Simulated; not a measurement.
# BiTe under strain — ²⁰⁹Bi NMR of the central transition

Cell: a structure deposited in the COD, relaxed with PBE at fixed cell and then changed (z compressed by 2 %, ions relaxed).

```
Bi Te
1.0
     4.42200    0.00000    0.00000
    -2.21100    3.82956    0.00000
     0.00000    0.00000   23.56900
Bi Te
6 6
Direct
  0.00000 0.00000 0.12403
  0.00000 0.00000 0.87597
  0.33333 0.66667 0.29212
  0.66667 0.33333 0.70788
  0.66667 0.33333 0.46446
  0.33333 0.66667 0.53554
  0.33333 0.66667 0.05195
  0.66667 0.33333 0.94805
  0.66667 0.33333 0.20860
  0.33333 0.66667 0.79140
  0.00000 0.00000 0.36506
  0.00000 0.00000 0.63494
```

Atom numbers follow the list; atoms alike are taken as one site, whose name carries the number of the first.

Level of theory: DFT, PBE, plane waves and PAW, scalar-relativistic, 420 eV cutoff, Γ-centred 11×11×2 k-points, Fermi–Dirac smearing 0.05 eV.

²⁰⁹Bi has I = 9/2 and Q = -516.0 mb (Pyykkö 2018); at 23.5 T its Larmor frequency is ν₀ = 163.6 MHz (from the bare nuclear moment; shielding lowers the observed one by a per cent or two). Only the quadrupole interaction is simulated: positions count from each site's isotropic chemical shift, and shift anisotropy, dipolar and J coupling are left out, though they dominate static lines narrower than about 10 kHz.

(1) What does the ²⁰⁹Bi spectrum (static powder) show for each site?

Results:

(1) 

```json
{"site": "Bi1", "first shell": "6 Te at 3.07–3.24 Å", "C_Q (MHz)": "-3.76", "η": "0.00", "P_Q (MHz)": "3.76", "δ_QIS (ppm)": "-0.735", "breadth (kHz)": "0.627"}
{"site": "Bi3", "first shell": "6 Te at 3.08–3.22 Å", "C_Q (MHz)": "-25.4", "η": "0.00", "P_Q (MHz)": "25.4", "δ_QIS (ppm)": "-33.5", "breadth (kHz)": "28.6"}
{"site": "Bi5", "first shell": "3 Bi at 3.05 Å, 3 Te at 3.46 Å", "C_Q (MHz)": "-76.3", "η": "0.00", "P_Q (MHz)": "76.3", "δ_QIS (ppm)": "-302", "breadth (kHz)": "258"}
```

δ_QIS = −(ν_Q²/30ν₀²)[I(I+1) − 3/4](1 + η²/3) × 10⁶ ppm with ν_Q = 3|C_Q|/[2I(2I−1)]; it falls as 1/B₀² in ppm, and the breadth as 1/B₀ in kHz.

An axis of threefold or higher order runs through Bi1, Bi3 and Bi5, so V_zz lies along it and η is zero.

Spin–orbit coupling is left out, which by the program's warning shifts gradients at and beside heavy atoms such as Bi by some per cent, and by up to a factor of two. Newer work puts Q(²⁰⁹Bi) near −420 mb, which would lower these couplings by about a fifth. With a gap of 0.18 eV under a smearing of 0.05 eV the band edges are partly filled, so small gradients can hang on the smearing and the k-mesh.

The relaxation (3 steps) took 78 s of wall time (4.5 min of CPU time) and 2.1 GiB at its peak, on 4 threads of Intel Xeon Platinum 8259CL CPU @ 2.50GHz (Skylake/Cascade Lake) (x86_64; 16 cores open to the job, memory cap 8.0 GiB, no GPU), a shared host with a load of 0.6 a core.
